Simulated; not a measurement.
SbPd:
```cif
data_PdSb
_chemical_formula_sum 'Pd1 Sb1'
_space_group_name_H-M_alt 'P 1'
_space_group_IT_number 1
_cell_length_a 3.35728
_cell_length_b 3.35728
_cell_length_c 3.35728
_cell_angle_alpha 90.000
_cell_angle_beta 90.000
_cell_angle_gamma 90.000
loop_
_space_group_symop_operation_xyz
  'x, y, z'
loop_
_atom_site_label
_atom_site_type_symbol
_atom_site_fract_x
_atom_site_fract_y
_atom_site_fract_z
_atom_site_occupancy
Pd1 Pd 0.00000 0.00000 0.00000 1
Sb1 Sb 0.50000 0.50000 0.50000 1
```

Relaxed with PBEsol.

Question: Decompose the optical modes at the zone centre into irreducible representations, and say which are infrared and Raman allowed.

Answer: Point group m-3m: Γ_opt = T1u. Infrared: T1u. Raman: none.

Question: Assign frequencies (DFPT, plane-wave PAW PBEsol).

Answer: T1u 75 cm⁻¹.

Space group Pm-3m (CsCl type). A made-up cell: these elements were put on the sites of a structure type; neither database checked (COD, Materials Project) lists it. COD files the formula under space group No. 194. Its standing as an ambient phase is unchecked. The PBEsol relaxation kept the symmetry of its start; whether a distortion lowers the energy is not shown. The run is not spin-polarised. As this level gives no gap, phonon frequencies hold no LO–TO term and depend on the k-mesh and smearing (Fermi–Dirac, 0.1 eV here). Scalar-relativistic: spin–orbit coupling is off unless named, which matters more the heavier the elements.

Potentials: the earlier of the program's two PAW sets. The files were generated under PBE; for other functionals the program regenerates the frozen cores, and for LDA and PBEsol the local potential too.
